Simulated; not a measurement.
## CsPbBr₃, one structure, two calculations

Cell: a refined structure from the COD, ions relaxed with PBE at fixed cell.

Space group Pnma (No. 62); a = 8.2440, b = 11.7351, c = 8.1982 Å.

| site | Wyckoff | site symmetry | x | y | z |
| --- | --- | --- | --- | --- | --- |
| Cs | 4c | .m. | 0.5626 | 0.2500 | 0.0140 |
| Pb | 4a | -1 | 0.0000 | 0.5000 | 0.0000 |
| Br9 | 8d | 1 | 0.3013 | 0.4602 | 0.1980 |
| Br17 | 4c | .m. | 0.0044 | 0.7500 | 0.0766 |

One atom of each set is listed.

First run. The numbers come from a DFT calculation (PBE, plane waves and PAW, scalar-relativistic, 420 eV cutoff, Γ-centred 4×3×4 k-points, Fermi–Dirac smearing 0.02 eV).

```
site  V_zz (10²¹ V/m²)     η
  Cs             -2.14  0.94
  Pb              0.94  0.49
 Br9             19.92  0.03
Br17              20.8  0.13
```

Second run. The same atoms and settings, except that the functional is r2SCAN and the cutoff is 500 eV.

Task: What does the second run give?

Result: 

```json
{"site": "Cs", "V_zz": "-2.37", "η": "0.91", "change of V_zz": "-0.23"}
{"site": "Pb", "V_zz": "0.85", "η": "0.55", "change of V_zz": "-0.09"}
{"site": "Br9", "V_zz": "18.53", "η": "0.01", "change of V_zz": "-1.39"}
{"site": "Br17", "V_zz": "19.37", "η": "0.12", "change of V_zz": "-1.42"}
```

The largest change of V_zz is on Br17, from 20.8 to 19.37. In per cent, |V_zz| changes by +11 on Cs, -9 on Pb, -7 on Br (all sites that start above 0.5).

Spin–orbit coupling is left out, which by the program's warning shifts gradients at and beside heavy atoms such as Pb by some per cent, and by up to a factor of two.

Time and hardware: of two timed runs behind this (inputs of 20 atoms), the shorter needed 4.6 min of wall time and the longer 7.8 min, on 2 threads of Arm Neoverse N1. Launch command: `dft run input.yaml --threads 2 --pin off --max-ram 5120MiB --backend cpu --events-out ev --progress --plain --runs-dir out`. The hosts were shared, and the program was a development build.
